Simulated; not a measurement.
**AcSb in the zincblende structure, explained**

Method: PBEsol, scalar-relativistic; no spin polarisation; PAW, 600 eV, 6×6×6 k-mesh, Gaussian smearing of 0.05 eV. The datasets are the program's generated set soft_2.

This is a trial structure made by placing the elements on a prototype's sites, so it needn't be the stable form.

The relaxed structure (symmetry read at 0.01 Å). It takes space group F-43m (No. 216, cubic). The conventional cell has a = 7.425 Å, b = 7.425 Å, c = 7.425 Å, α = 90.00°, β = 90.00°, γ = 90.00°. Ac (site symmetry -43m) is surrounded by 4 Sb at 3.22 Å. Sb (site symmetry -43m) is surrounded by 4 Ac at 3.22 Å. (Neighbours are counted to 15 % beyond the shortest distance.)

Results at this level of theory:

```
Volume                                                : 51.16 Å³/atom
Band gap                                              : 1.25 eV
Smallest direct gap                                   : 1.25 eV
f electrons (orthogonalised atomic orbitals)          : Ac 0.31
Formation energy from the elements (0 K, uncorrected) : -0.62 eV/atom
Bulk modulus (Birch–Murnaghan)                        : 32 GPa
Pressure derivative B0′                               : 4.0
Shear modulus (Hill)                                  : 1.2 GPa
Young's modulus                                       : 3.6 GPa
Poisson's ratio                                       : 0.48
Elastically stable                                    : barely (least eigenvalue 0.6 GPa), so the shear moduli are uncertain
```

Formal charges Ac³⁺, Sb³⁻ balance and leave closed shells on every ion, so a band insulator is expected, and the gap is 1.25 eV.

Problem. What kind of gap is it?

Solution. It is direct, 1.25 eV. Within 0.6 eV of the edges the projected states are 67 % Sb 5p at the top of the valence band and 83 % Ac 6d at the bottom of the conduction band. The valence edge mixes anion p with metal states, so the bond is partly covalent and the gap isn't a plain transfer from Sb to Ac.

Problem. How stiff is it, in energy terms?

Solution. B0·V0 = 32.5 GPa × 51.16 Å³ = 10.37 eV/atom sets the scale: near the minimum ΔE ≈ ½ B0 V0 x², with x = V/V0 − 1, and a pressure of 0.3 GPa squeezes the volume by about 1 %. At the ends of the curve: x = −4.0 % predicts 8.3 meV/atom and the run gives 8.9; x = +4.0 % predicts 8.3 meV/atom and the run gives 7.8. The curve is steeper than the parabola on the compressed side and flatter on the expanded side: the bulk modulus rises with pressure.

Problem. Which Debye temperature follows from the elastic moduli?

Solution. K = 32 GPa and G = 1.2 GPa (Hill). With a density of 5.660 g/cm³ (mean mass 174.4 u, 51.16 Å³/atom), K = 32.5 and G = 1.23 GPa from the unrounded constants, v_l = √((K + 4G/3)/ρ) = 2450 m/s and v_t = √(G/ρ) = 470 m/s. The mean [(1/v_l³ + 2/v_t³)/3]^(−1/3) is 530 m/s, and θ_D = (ħ/k_B)(6π²/V)^(1/3) v_m ≈ 43 K, with V the volume an atom.

Kohn–Sham gaps of semilocal functionals lie under measured ones, often by a third or more. These numbers lack spin–orbit coupling.

Wall time of the runs with 2 atoms in the input, where recorded: PBEsol single point (5 runs), 0.89 to 3.7 s each; PBEsol elastic-constant run, 15 s. They ran on 4 threads of AMD EPYC 9R45 (Zen 5). Launch command: `dft run input.yaml --threads 4 --pin off --max-ram 4096MiB --backend cpu --events-out ev --progress --plain --runs-dir out`. This isn't a like-for-like benchmark. The hosts were shared with other jobs. The program was a development build.
